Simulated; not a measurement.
**How far is this ScIn4 from the hull?**

Theory: DFT PBE, scalar-relativistic, plane waves, PAW. Settings: cutoff 420 eV, Γ-centred meshes spaced at most about 0.3 Å⁻¹, and about 0.25 Å⁻¹ or finer for metals (2π included), Gaussian smearing. No spin polarisation.

The zero of energy is the elements' standard structures at the same level; no fitted shifts are applied.

These are static total energies at zero pressure.

The competitors are the elements and 5 reference phases of this chemical system (from databases or known types: Sc2In, Sc3In, ScIn, ScIn2, ScIn3), relaxed at the same level; other known phases may be missing.

The candidate was reached from: random cell.

```cif
data_structure
_symmetry_space_group_name_H-M 'P 1'
_symmetry_Int_Tables_number 1
_cell_length_a 5.6473
_cell_length_b 5.6473
_cell_length_c 5.6473
_cell_angle_alpha 90.000
_cell_angle_beta 90.000
_cell_angle_gamma 90.000
_cell_volume 180.10
loop_
_atom_site_label
_atom_site_type_symbol
_atom_site_fract_x
_atom_site_fract_y
_atom_site_fract_z
_atom_site_occupancy
Sc1 Sc 0.00000 0.00000 0.00000 1
In1 In 0.50000 0.00000 0.00000 1
In2 In 0.00000 0.50000 0.00000 1
In3 In 0.00000 0.00000 0.50000 1
In4 In 0.50000 0.50000 0.50000 1
```

The lowest competing mixture at this composition:

```json
{"phase": "In", "space group": "-", "source": "element", "share of atoms": "0.2000", "ΔE_f (eV/atom)": "-0.0017"}
{"phase": "ScIn3", "space group": "Pm-3m (No. 221)", "source": "Materials Project", "share of atoms": "0.8000", "ΔE_f (eV/atom)": "-0.307"}
```

The lowest database cell of In (-0.0017) lies slightly below the reference, hence the non-zero entry.

Question: What are the hull's energy here, the candidate's formation energy and its margin?

Answer: The hull lies at -0.246 eV/atom, the weighted sum of the last column. The candidate has 0.400 eV/atom, which is 0.65 eV/atom above it. The candidate matches no cell in the subsets of the Crystallography Open Database and the Materials Project at hand. A phase this far over the hull is unlikely to be made.
